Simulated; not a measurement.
AlN:
```yaml
crystal:
  lattice:
    - [0.00000, 2.01246, 2.01246]
    - [2.01246, 0.00000, 2.01246]
    - [2.01246, 2.01246, 0.00000]
  atoms:
    - { symbol: Al, position: [0.50000, 0.50000, 0.50000] }
    - { symbol: N, position: [0.00000, 0.00000, 0.00000] }
```

Relaxed with DFT-r²SCAN+D4 with PAW potentials. Indices refer to the conventional cell of Fm-3m, a = 4.025 Å, b = 4.025 Å, c = 4.025 Å, α = 90.00°, β = 90.00°, γ = 90.00°.

Question: Simulate the powder diffraction pattern (Cu Kα1, λ = 1.54056 Å; lines above 1 %) up to 2θ = 90°.

Answer: Simulated powder pattern, Cu Kα1, λ = 1.54056 Å (kinematic, ideal powder, no thermal factors, no anomalous dispersion; the 30 strongest lines at most, above 1 %, up to 2θ = 90°):

| 2θ (°) | d (Å) | I/Imax (%) | hkl |
|---|---|---|---|
| 38.72 | 2.324 | 26 | (111) |
| 45.01 | 2.012 | 100 | (200) |
| 65.54 | 1.423 | 57 | (220) |
| 78.80 | 1.214 | 15 | (311) |
| 83.05 | 1.162 | 18 | (222) |

This is a known high-pressure phase of the composition, computed here at zero pressure and temperature. The cell was relaxed with r²SCAN+D4 under the symmetry of its start; its stability against distortions is not shown here. The volume moved by -38 % from the start of the relaxation.

Potentials: the earlier of the program's two PAW sets.
